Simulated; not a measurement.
Cl:
```cif
data_Cl8
_chemical_formula_sum 'Cl8'
_space_group_name_H-M_alt 'Cmce'
_space_group_IT_number 64
_space_group_name_Hall '-C 2ac 2'
_cell_length_a 6.94018
_cell_length_b 3.87854
_cell_length_c 8.00616
_cell_angle_alpha 90.000
_cell_angle_beta 90.000
_cell_angle_gamma 90.000
loop_
_atom_site_label
_atom_site_type_symbol
_atom_site_symmetry_multiplicity
_atom_site_Wyckoff_symbol
_atom_site_fract_x
_atom_site_fract_y
_atom_site_fract_z
_atom_site_occupancy
Cl1 Cl 8 f 0.00000 0.12648 0.11122 1
```
(The calculation used a cell of 4 atoms; values per cell refer to that cell.)

Relaxed with PBEsol.

**Question.** Which orbitals make up the states near the band edges in plane-wave PAW PBEsol?

**Answer.** Top 1 eV of the valence band: Cl 3p 99 %. Bottom 1 eV of the conduction band: Cl 3p 92 %. Projections are on Löwdin-orthogonalised atomic valence shells; empty p or d shells of many metals are not among them.

**Question.** Tabulate the density of states.

**Answer.** States/eV per cell of 4 atoms, in 0.25 eV bins, energy from the valence-band maximum.

```csv
E (eV),total,Cl 3p,Cl 3s
-7.85,0.00,0.00,0.00
-7.60,0.00,0.00,0.00
-7.35,0.00,0.00,0.00
-7.10,0.00,0.00,0.00
-6.85,0.00,0.00,0.00
-6.60,0.00,0.00,0.00
-6.35,0.00,0.00,0.00
-6.10,0.05,0.05,0.00
-5.85,3.50,3.25,0.20
-5.60,3.73,3.42,0.27
-5.35,3.70,3.35,0.31
-5.10,1.99,1.77,0.19
-4.85,1.47,1.29,0.16
-4.60,1.16,1.01,0.13
-4.35,0.41,0.35,0.05
-4.10,0.36,0.36,0.00
-3.85,2.84,2.79,0.04
-3.60,4.79,4.68,0.07
-3.35,4.88,4.76,0.08
-3.10,5.04,4.95,0.04
-2.85,8.47,8.36,0.04
-2.60,4.98,4.89,0.04
-2.35,0.64,0.63,0.01
-2.10,0.00,0.00,0.00
-1.85,0.00,0.00,0.00
-1.60,0.14,0.13,0.00
-1.35,1.20,1.19,0.01
-1.10,5.70,5.60,0.06
-0.85,5.92,5.82,0.06
-0.60,8.24,8.14,0.05
-0.35,9.40,9.31,0.05
-0.10,1.40,1.39,0.00
0.15,0.00,0.00,0.00
0.40,0.00,0.00,0.00
0.65,0.00,0.00,0.00
0.90,0.00,0.00,0.00
1.15,0.00,0.00,0.00
1.40,0.00,0.00,0.00
1.65,0.00,0.00,0.00
1.90,0.00,0.00,0.00
2.15,2.08,1.88,0.15
2.40,4.33,3.96,0.24
2.65,5.05,4.66,0.22
2.90,4.54,4.23,0.15
3.15,0.00,0.00,0.00
3.40,0.00,0.00,0.00
3.65,0.00,0.00,0.00
3.90,0.00,0.00,0.00
4.15,0.00,0.00,0.00
4.40,0.00,0.00,0.00
4.65,0.00,0.00,0.00
4.90,0.00,0.00,0.00
5.15,0.00,0.00,0.00
5.40,0.00,0.00,0.00
5.65,0.00,0.00,0.00
5.90,0.00,0.00,0.00
6.15,0.00,0.00,0.00
6.40,0.05,0.00,0.00
6.65,0.24,0.00,0.00
6.90,0.60,0.01,0.00
```

The PBEsol relaxation kept the symmetry of its start. The substance is a gas or liquid at ambient conditions; this is its low-temperature solid. A crystal of weakly bound units computed without a dispersion correction: the cell and the soft elastic constants depend strongly on that.

Potentials: the earlier of the program's two PAW sets. The files were generated under PBE; for other functionals the program regenerates the frozen cores, and for LDA and PBEsol the local potential too.
